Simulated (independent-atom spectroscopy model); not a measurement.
# X-ray reflectivity of Ru / Ir / AlAs / VO₂ / SrTiO₃

Model calculation of the specular X-ray reflectivity by Parratt recursion with Névot-Croce roughness and Henke factors; no beam divergence or background; θ is the grazing angle of incidence, not 2θ. Photon energy 8047.8 eV; layers from the top.

```
 layer  density (g/cm³)  thickness (nm)  roughness of its top (nm)
    Ru            11.03            10.8                       0.69
    Ir             20.9            2.33                       0.78
  AlAs             3.26            6.67                       0.78
   VO₂             3.98            20.7                       0.97
SrTiO₃             5.12       substrate                       0.68
```

```
θ (°)  log₁₀ R
 0.07    -0.01
 0.09    -0.01
 0.11    -0.02
 0.13    -0.02
 0.15    -0.02
 0.17    -0.03
 0.19    -0.03
 0.21    -0.04
 0.23    -0.04
 0.25    -0.04
 0.27    -0.05
 0.29    -0.06
 0.31    -0.06
 0.33    -0.07
 0.35    -0.09
 0.37    -0.10
 0.39    -0.12
 0.41    -0.14
 0.43    -0.18
 0.45    -0.24
 0.47    -0.33
 0.49    -0.48
 0.51    -0.76
 0.53    -1.35
 0.55    -3.36
 0.57    -1.82
 0.59    -1.31
 0.61    -1.08
 0.63    -0.99
 0.65    -0.98
 0.67    -1.04
 0.69    -1.15
 0.71    -1.30
 0.73    -1.46
 0.75    -1.68
 0.77    -1.99
 0.79    -2.38
 0.81    -2.60
 0.83    -2.42
 0.85    -2.19
 0.87    -2.02
 0.89    -1.89
 0.91    -1.81
 0.93    -1.78
 0.95    -1.81
 0.97    -1.88
 0.99    -1.99
 1.01    -2.11
 1.03    -2.25
 1.05    -2.43
```

The reflectivity stays below one half from 0.47° on. Away from its ends the grid shows 2 minima deeper than 0.02 in log₁₀ R, and log₁₀ R is -2.4 at 1.05°.
